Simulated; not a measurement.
## Al₃Pd: what symmetry allows forces and stress to be

```
Al Pd
1.0
     3.95311    0.23681   -0.23681
     0.23681    3.95311   -0.23681
    -0.23681   -0.23681    3.95311
Al Pd
3 1
Direct
  0.99678 0.49794 0.50228
  0.49772 0.99678 0.50206
  0.49794 0.49772 0.00322
  0.00756 0.00756 0.99244
```

Computed with DFT PBE, scalar-relativistic, plane waves, PAW.

Settings: cutoff 420 eV, Γ-centred mesh 9×9×9 on the computed 4-atom cell, Gaussian smearing of 0.10 eV; no spin polarisation.

This distorted cell has space group R3, with 3 operations.

**Question.** Without a calculation: in which directions can each atom feel a force?

**Answer.** A force must be left unchanged by every operation that keeps its atom in place, so it lies in the space that those operations leave fixed. Atoms that the group maps onto each other feel forces of one size.
| atom | site symmetry | operations at the site | equivalent to atom | allowed force (Cartesian) |
| --- | --- | --- | --- | --- |
| Al1 | 1 | 1 | 1 | any direction |
| Al2 | 1 | 1 | 1 | any direction |
| Al3 | 1 | 1 | 1 | any direction |
| Pd4 | 3. | 3 | 4 | along (0.58, 0.58, -0.58) |

That leaves 4 independent force components of 12, tied by 1 condition that the forces sum to zero, so 3 remain. A relaxation in this cell that keeps the symmetry moves the atoms in these directions alone.

**Question.** And the stress tensor?

**Answer.** It must be invariant under the point group, which leaves 2 independent components: xx = yy, xx = zz, yy = zz, yz = xz. Further linear relations between components hold in this frame.

**Question.** Do the computed values obey this?

**Answer.** Yes. Forces (eV/Å):
```
Al1  0.011 -0.040  0.036
Al2 -0.036  0.011  0.040
Al3 -0.040 -0.036 -0.011
Pd4  0.065  0.065 -0.065
```

Stress (GPa, compression positive, xx yy zz yz xz xy): 5.42 5.42 5.42 2.49 2.49 -2.49. The program imposes the same operations on density, forces and stress, so this confirms the analysis and is no independent test of the calculation.

The PBE single point behind this (4 atoms in its input) took 30 s of wall time on one thread (processor not recorded). The command was `dft run input.yaml --threads 1 --pin off --max-ram 1331MiB --backend cpu --events-out ev --progress --plain --runs-dir out`. The program was a development build.
